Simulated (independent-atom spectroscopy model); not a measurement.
# Gd₃Ga: X-ray fluorescence

Material: Gd₃Ga, density 8.342 g/cm³ (from a DFT-relaxed cell). Calculated with the Sherman equation for a thick sample under monochromatic light: primary fluorescence only, ideal detector. Only a fixed set of main lines is modelled (Kα, Kβ; from Sc Lℓ, Lη, Lα, Lβ1-4,6,15, Lγ1-3; from Gd Mα and Mβ, which are rough), and Siegbahn partners within 80 eV are merged at their weighted mean. Lines under 1 keV or 0.3 % are left out.

Conditions: 59.54 keV photons, incidence 90°, take-off 30° from the surface.

```
energy (keV)  assignment  relative intensity  depth (μm)
       6.054    Gd Lα1,2                0.86         2.7
       6.713      Gd Lβ1                0.62         3.5
      42.309      Gd Kα2                54.4          54
      42.996      Gd Kα1               100.0          55
      48.551      Gd Kβ3                12.3          64
      48.695      Gd Kβ1                23.8          64
      49.962      Gd Kβ2                 8.4          66
```

The depth is the 1/e sampling depth of each line in this geometry.

No peak is listed for Ga: its lines are not excited, lie outside the range or fall under the cut.
